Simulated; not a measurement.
## Fe₃CoGe₄ and its competing phases

The calculation used DFT PBE, scalar-relativistic, plane waves, PAW. All cells share a 420 eV cutoff and Γ-centred k meshes spaced at most about 0.3 Å⁻¹ (about 0.25 or finer for metals, 2π included). Spin is collinear in cells that carry moments; the others ran without spin or lost their moments.

The zero of energy is the elements' standard structures at the same level; no fitted shifts are applied.

Temperature and zero-point effects are left out. The k mesh leaves some 4 meV/atom of noise in the energy of each metallic cell. Another magnetic order may lie lower.

The competitors are the elements and 19 reference phases of this chemical system (from databases or known types, among them Co2Ge, Co3Ge2, Co4Ge, CoGe, CoGe2, Fe13Co3, Fe15Co, Fe2Ge), relaxed at the same level; other known phases may be missing.

The candidate was reached from: Co/Fe ordered on a cell of FeGe.

```
Ge Fe Co
1.0
     3.29401    1.90180    2.69041
    -3.29401    1.90180    2.69041
     0.00000   -3.80360    2.69041
Ge Fe Co
4 3 1
Direct
  0.83957 0.16182 0.34125
  0.16182 0.34125 0.83957
  0.65807 0.65807 0.65807
  0.34125 0.83957 0.16182
  0.13248 0.86643 0.63506
  0.86643 0.63506 0.13248
  0.63506 0.13248 0.86643
  0.36532 0.36532 0.36532
```

Problem. Where does it stand against these competitors?

Solution. Not stable. Its formation energy is -0.118 eV/atom. The lowest competing mixture at this composition is this:

| phase | space group | source | share of atoms | ΔE_f (eV/atom) |
| --- | --- | --- | --- | --- |
| CoGe | C2/m (No. 12) | Materials Project | 0.2500 | -0.205 |
| FeGe | P6/mmm (No. 191) | Materials Project | 0.7500 | -0.122 |

The mixture lies at -0.143 eV/atom, and the candidate lies 25 meV/atom above it. The candidate matches no cell in the subsets of the Crystallography Open Database and the Materials Project at hand. That margin is within the range where metastable phases are often made. Whether it is a true minimum wasn't tested by phonons. It carries parallel moments up to 1.1 μB.
